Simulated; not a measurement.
Input, command and steps of a relaxation.

```yaml
crystal:
  lattice:
    - [3.23369759, 3.23369759, 0.0]
    - [-3.23369759, 3.23369759, 0.0]
    - [0.0, 0.0, 6.46739518]
  atoms:
    - { symbol: Ta, position: [0.5, 0.0, 0.25] }
    - { symbol: Ta, position: [0.0, 0.5, 0.75] }
    - { symbol: Ta, position: [0.5, 0.0, 0.75] }
    - { symbol: Ta, position: [0.0, 0.5, 0.25] }
    - { symbol: V, position: [0.0, 0.0, 0.5], spin: 2.0 }
    - { symbol: Ta, position: [0.5, 0.5, 0.0] }
    - { symbol: Mo, position: [0.5, 0.5, 0.5] }
    - { symbol: Mo, position: [0.0, 0.0, 0.0] }
basis:
  ecutwfc: 420
kpoints:
  mp_grid: { grid: [8, 8, 6] }
hamiltonian:
  xc: pbe
scf:
  occupations: { method: gaussian, width: 0.1 }
output:
  forces: true
  stress: true
  eigenvalues: true
  populations: true
magnetization:
  spin_polarized: true
relax:
  adjacent_minimum: "off"
  f_tol: 0.015
  max_steps: 60
  cell: { stress_tol: 0.15 }
```

```bash
dft run input.yaml --threads 1 --pin off --max-ram 2560MiB --backend cpu --events-out ev --progress --plain --runs-dir out
```

Method: DFT PBE, scalar-relativistic, plane waves, PAW.

Of 6 frames 5 are shown, positions in Å and forces in eV/Å; the SCF threshold varies from step to step. Steps run on the plane waves of an earlier cell, with a Pulay correction in the pressure. The basis is chosen afresh for the last frame, the zero of the energies, and at times for earlier ones too; energy and pressure step there, also at an unchanged geometry. The mark taken_back stands on steps that the optimiser undid.

```xyz
8
Lattice="3.2337 3.2337 0.0000 -3.2337 3.2337 0.0000 0.0000 0.0000 6.4674" Properties=species:S:1:pos:R:3:forces:R:3 pbc="T T T" step=1 free_energy_over_end_meV_per_atom=5.97 pressure_GPa=1.10
Ta    1.6168    1.6168    1.6168    0.0000    0.0000    0.6381
Ta   -1.6168    1.6168    4.8505    0.0000    0.0000   -0.6381
Ta    1.6168    1.6168    4.8505    0.0000    0.0000   -0.6381
Ta   -1.6168    1.6168    1.6168    0.0000    0.0000    0.6381
V     0.0000    0.0000    3.2337    0.0000    0.0000    0.0000
Ta    0.0000    3.2337    0.0000    0.0000    0.0000    0.0000
Mo    0.0000    3.2337    3.2337    0.0000    0.0000    0.0000
Mo    0.0000    0.0000    0.0000    0.0000    0.0000    0.0000
8
Lattice="3.2623 3.2623 0.0000 -3.2623 3.2623 0.0000 0.0000 0.0000 6.4835" Properties=species:S:1:pos:R:3:forces:R:3 pbc="T T T" step=2 free_energy_over_end_meV_per_atom=56.48 pressure_GPa=-1.88 taken_back
Ta    1.6312    1.6312    1.7656    0.0000    0.0000   -2.0055
Ta   -1.6312    1.6312    4.7179    0.0000    0.0000    2.0055
Ta    1.6312    1.6312    4.7179    0.0000    0.0000    2.0055
Ta   -1.6312    1.6312    1.7656    0.0000    0.0000   -2.0055
V     0.0000    0.0000    3.2417    0.0000    0.0000    0.0000
Ta    0.0000    3.2623    0.0000    0.0000    0.0000    0.0000
Mo    0.0000    3.2623    3.2417    0.0000    0.0000    0.0000
Mo    0.0000    0.0000    0.0000    0.0000    0.0000    0.0000
8
Lattice="3.2335 3.2335 0.0000 -3.2335 3.2335 0.0000 0.0000 0.0000 6.5120" Properties=species:S:1:pos:R:3:forces:R:3 pbc="T T T" step=3 free_energy_over_end_meV_per_atom=0.31 pressure_GPa=-0.52
Ta    1.6168    1.6168    1.6649    0.0000    0.0000    0.0043
Ta   -1.6168    1.6168    4.8470    0.0000    0.0000   -0.0043
Ta    1.6168    1.6168    4.8470    0.0000    0.0000   -0.0043
Ta   -1.6168    1.6168    1.6649    0.0000    0.0000    0.0043
V     0.0000    0.0000    3.2560    0.0000    0.0000    0.0000
Ta    0.0000    3.2335    0.0000    0.0000    0.0000    0.0000
Mo    0.0000    3.2335    3.2560    0.0000    0.0000    0.0000
Mo    0.0000    0.0000    0.0000    0.0000    0.0000    0.0000
8
Lattice="3.2353 3.2353 0.0000 -3.2353 3.2353 0.0000 0.0000 0.0000 6.4907" Properties=species:S:1:pos:R:3:forces:R:3 pbc="T T T" step=4 free_energy_over_end_meV_per_atom=0.06 pressure_GPa=-0.07
Ta    1.6176    1.6176    1.6590    0.0000    0.0000    0.0054
Ta   -1.6176    1.6176    4.8317    0.0000    0.0000   -0.0054
Ta    1.6176    1.6176    4.8317    0.0000    0.0000   -0.0054
Ta   -1.6176    1.6176    1.6590    0.0000    0.0000    0.0054
V     0.0000    0.0000    3.2453    0.0000    0.0000    0.0000
Ta    0.0000    3.2353    0.0000    0.0000    0.0000    0.0000
Mo    0.0000    3.2353    3.2453    0.0000    0.0000    0.0000
Mo    0.0000    0.0000    0.0000    0.0000    0.0000    0.0000
8
Lattice="3.2376 3.2376 0.0000 -3.2376 3.2376 0.0000 0.0000 0.0000 6.4795" Properties=species:S:1:pos:R:3:forces:R:3 pbc="T T T" step=6 free_energy_over_end_meV_per_atom=0.00 pressure_GPa=-0.01
Ta    1.6188    1.6188    1.6562    0.0000    0.0000   -0.0016
Ta   -1.6188    1.6188    4.8233    0.0000    0.0000    0.0016
Ta    1.6188    1.6188    4.8233    0.0000    0.0000    0.0016
Ta   -1.6188    1.6188    1.6562    0.0000    0.0000   -0.0016
V     0.0000    0.0000    3.2397    0.0000    0.0000    0.0000
Ta    0.0000    3.2376    0.0000    0.0000    0.0000    0.0000
Mo    0.0000    3.2376    3.2397    0.0000    0.0000    0.0000
Mo    0.0000    0.0000    0.0000    0.0000    0.0000    0.0000
```

It took 9.8 min on 1 thread of Arm Neoverse V2 (shared host), peak memory 0.99 GiB.

Spin-orbit coupling is left out, which matters for the bands of heavy elements.